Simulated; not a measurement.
SiC, first-principles data

SiC:
```xyz
2
Lattice="2.6191 0.0000 0.0000 0.0000 2.6191 0.0000 0.0000 0.0000 2.6191" Properties=species:S:1:pos:R:3 pbc="T T T"
Si     0.0000     0.0000     0.0000
C      1.3095     1.3095     1.3095
```

Space group Pm-3m (No. 221), CsCl type; conventional cell a = b = c = 2.619 Å, α = β = γ = 90.00°.

Method: the unnamed program at the r²SCAN level (PAW). The cell and atoms are relaxed at this level. Other levels are named where they apply.

Cell and energy:

- Volume per atom = 8.98 Å³
- Density = 3.71 g/cm³
- Formation energy from the elements (no fitted shifts) = 2.04 eV/atom

Electronic structure:

- Electronic character: metallic (no gap)
- Density of states at the Fermi level: 0.38 states/eV per atom (mean over ±0.08 eV)

Mechanics:

Bulk modulus (Birch–Murnaghan fit): 187 GPa
Pressure derivative B′: 4.7
Elastic constants (relaxed ions, GPa): C11 = 268, C12 = 145, C44 = -76.2
Mechanical stability: unstable (C has a negative eigenvalue)

The cell is a constructed one: a structure type filled with these elements; neither database checked (COD, Materials Project) lists it. It is not the phase usual at ambient conditions (space group No. 186, 216). Symmetry was held in the r²SCAN relaxation. As this level gives no gap, shear constants depend on the k-mesh and smearing (Fermi–Dirac, 0.1 eV here). The references are the lowest solids computed at this level, not always the standard phases.

Potentials: the later of the program's two PAW sets.
